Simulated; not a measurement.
Question: Monolayer Ta₂CF₂ (M2XT2 MXene (hcp sites)-type, P-3m1 in the vacuum cell, 5 atoms) is relaxed with plane-wave PAW r²SCAN+D4. What in-plane lattice and thickness result?

Answer: a = 2.971 Å; 5.55 Å between the outermost nuclei.

Electronic character: metallic. Work function: 3.79 eV. Gap with spin–orbit coupling: none. Highest zone-centre frequency: 21.50 THz. Dynamical stability at Γ: no clearly imaginary mode. Bader charges: F -0.75, Ta +1.65, C -1.80 e.

The layer was typed in or built on a layer type; whether it exists free-standing was not checked. The cell was relaxed with r²SCAN+D4 under the symmetry of its start. The run is not spin-polarised. As this level gives no gap, phonon frequencies hold no LO–TO term and depend on the k-mesh and smearing (Fermi–Dirac, 0.1 eV here). Scalar-relativistic: spin–orbit coupling is off unless named, which matters more the heavier the elements.

Potentials: the later of the program's two PAW sets.
